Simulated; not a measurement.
In PBE in a plane-wave PAW code, SiB$_{2}$Os$_{2}$ in the orthorhombic phase (Cmmm; Si on 2a, Os on 4j, B on 4i) relaxes to a = 2.910 Å, b = 13.102 Å, c = 2.811 Å. Against the elements it lies at 0.18 eV/atom, with no fitted shifts.

Electronic character: metallic (no gap).

The start of the workflow was typed in or built on a structure type; neither database checked (COD, Materials Project) lists it. Whether it is the stable phase at ambient conditions was not checked. The PBE relaxation kept the symmetry of its start; whether a distortion lowers the energy is not shown. The run is not spin-polarised. Its formation energy is positive at this level, so the cell may be metastable or incomplete. The references are the lowest solids computed at this level, not always the standard phases. Spin–orbit coupling is left out wherever it is not named.

Potentials: the earlier of the program's two PAW sets.
